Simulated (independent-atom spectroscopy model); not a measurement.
Calculated for a thin film: kinematic factor at the mean atomic weight, Rutherford cross section in the laboratory frame with L'Ecuyer screening, area = atoms × cross section. Energy loss, isotope splitting and nuclear resonances are left out, resolution is ideal, and atoms about as light as the ion give no peak. Conditions: 2 MeV ⁴He ions, scattering angle 150°.

Q: Which composition gives this spectrum?

```
energy (keV)  relative intensity
        1552                28.2
        1839               100.0
```

In this model the signal per atom, relative to the largest, is 0.141 for the peak at 1552, 1.00 for the peak at 1839.

A. Hf₂Co₇
B. Hf₆Co₂₃
C. HfCo₂
D. Hf₂Co

A: C. Assignments: 1552 Co, 1839 Hf. Intensity over signal per atom gives Co 28.2/0.141 ≈ 200, Hf 100.0/1.00 ≈ 100, in the ratio 2 : 1.
